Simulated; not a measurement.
## Which starts lead to the lowest Au2S3 cell?

These are results of DFT PBE, scalar-relativistic, plane waves, PAW, not measurements. Each cell gets a short relaxation within its symmetry: 420 eV, a coarse mesh through Γ, smearing of 0.15 eV, at most 16 steps to 0.08 eV/Å and 0.8 GPa. No spin polarisation. Energies are free energies per atom, good to about 0.1 eV/atom between metallic cells, end volumes are rough, and groups of ends are read at 0.1 Å.

The candidates are structure types from databases with the species swapped and random cells on Wyckoff sites, with guessed sizes.

```csv
#,made from,sites,V start (Å³/atom)
1,random sites (Cmmm),"S 4k, 2c; Au 2a, 2d",22.1
2,Hf2Pt3 cell (I4/mmm),"S 2b, 4e; Au 4e",22.2
3,random sites (I4mm),"S 4b, 2a; Au 2a, 2a",25.8
4,Tm2O3 cell (P-3m1),"S 2d, 1a; Au 2d",18.9
5,random sites (P4/mmm),"S 2f, 1b; Au 2e",23.7
6,random sites (Fd-3m),"S 16c, 8b; Au 16d",27.3
7,Br2Cl3 cell (R-3m),S 9d; Au 6c,29.6
8,Mg3P2 cell (Pn-3m),S 6d; Au 4b,25.3
9,random sites (P6mm),S 3c; Au 2b,24.1
10,random sites (I4mm),"S 4b, 2a; Au 4b",25.2
11,random sites (P4_2mc),"S 2c, 2c, 2a; Au 2a, 2b",25.7
12,Al3Ru2 cell (I4/mmm),"S 2a, 4e; Au 4e",20.4
13,random sites (P1),"S 1a, 1a, 1a; Au 1a, 1a",24.1
14,random sites (Im-3m),"S 12d; Au 6b, 2a",27.2
15,P2Rh3 cell (P-4m2),"S 1a, 2g; Au 2g",19.1
16,random sites (P6/mmm),"S 6i; Au 1a, 3g",21.6
17,Ce2O3 cell (P321),S 3e; Au 2d,19.8
18,Ho3Pd2 cell (P4/mbm),"S 4h, 2a; Au 4g",25.0
19,random sites (P6/mmm),"S 2d, 1b; Au 2c",26.2
20,random sites (R-3m),"S 9d; Au 3a, 3b",26.6
21,random sites (R-3m),"S 9e, 3a, 6c; Au 9d, 3b",27.4
22,Bi2Se3 cell (R-3m),"S 3a, 6c; Au 6c",21.5
```

Q: Which candidates end lowest after the short relaxation, and how do the others rank?

A: The lowest end, though stopped early, has space group P1 (No. 1) and 25.4 Å³/atom; only candidate 13 reaches it. The lowest start before relaxing, candidate 22, ends close behind. 2 other ends lie within 0.1 eV/atom of it, so the top isn't resolved yet.

```tsv
#	E start (eV/atom)	E end (eV/atom)	end group	V end (Å³/atom)	finished	same end as
13	1.67	0.00	P1	25.4	stopped early	-
22	0.15	0.02	R-3m	18.1	yes	-
4	0.31	0.03	P-3m1	20.8	yes	-
8	0.27	0.13	Pn-3m	21.2	yes	-
18	0.99	0.21	P4/mbm	22.5	stopped early	-
12	0.74	0.24	I4/mmm	21.4	yes	-
2	0.85	0.24	I4/mmm	21.0	yes	12
11	0.42	0.24	P4_2mc	24.1	yes	-
15	0.30	0.29	P-4m2	18.9	yes	-
1	0.60	0.29	P4/mmm	26.5	yes	-
5	0.61	0.32	P4/mmm	22.7	yes	-
3	2.14	0.34	I4/mmm	27.1	stopped early	-
21	0.59	0.37	R-3m	25.3	yes	-
10	1.53	0.38	I4mm	23.1	yes	-
17	2.20	0.39	P321	20.5	yes	-
16	0.89	0.41	P6/mmm	21.7	yes	-
7	0.66	0.55	R-3m	33.4	yes	-
20	0.72	0.56	R-3m	21.7	yes	-
9	0.67	0.65	P6/mmm	26.5	yes	-
6	0.81	0.81	Fd-3m	27.3	yes	-
19	0.93	0.81	P6/mmm	28.6	yes	-
14	1.97	0.88	Im-3m	40.3	yes	-
```

Energies count from the lowest end; groups are read at 0.1 Å. Cells stopped early, at the step cap or the time limit, are upper bounds. Ends are matched loosely, so a merged end can be a slightly distorted copy, and ends listed apart can be strained forms of one structure.

No dispersion correction is applied, so the spacing and binding between layers, chains or molecules are poorly described (R-3m, P-3m1, I4/mmm), and this can change margins and order among such cells. These runs have no spin–orbit coupling, which can matter for Au. The runs shown took about 13 CPU minutes on Arm Neoverse V1, a shared host. Some candidate types were left out of the draw beforehand, so a known form may be missing.
